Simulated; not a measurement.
A starting guess for PtC:

```
CELL_PARAMETERS angstrom
      2.97700     0.00000     0.00000
     -1.48850     2.57816     0.00000
      0.00000     0.00000     2.90555
ATOMIC_POSITIONS crystal
  Pt 0.00000 0.00000 0.00000
  C  0.33333 0.66667 0.50000
```

Q: What pressure does PBE (plane waves, PAW) find here?

A: 3.6 GPa.

Q: Cell and atoms are relaxed under the start's symmetry. What changes?

A: The volume grows by 1.8 % and the energy changes by -5 meV/atom; space group P-6m2. Structure at the end of this first relaxation, on a coarse k-mesh:
```
CELL_PARAMETERS angstrom
      3.01990     0.00000     0.00000
     -1.50995     2.61531     0.00000
      0.00000     0.00000     2.87431
ATOMIC_POSITIONS crystal
  Pt 0.00000 0.00000 0.00000
  C  0.33333 0.66667 0.50000
```

The start of the workflow was typed in or built on a structure type; neither database checked (COD, Materials Project) lists it. Whether it is the stable phase at ambient conditions was not checked. Symmetry was held in the PBE relaxation; its stability against distortions is not shown here. The run is not spin-polarised. Its formation energy is positive at this level, so the cell may be metastable or incomplete. Scalar-relativistic: spin–orbit coupling is off unless named, which matters more the heavier the elements.

Potentials: the earlier of the program's two PAW sets.
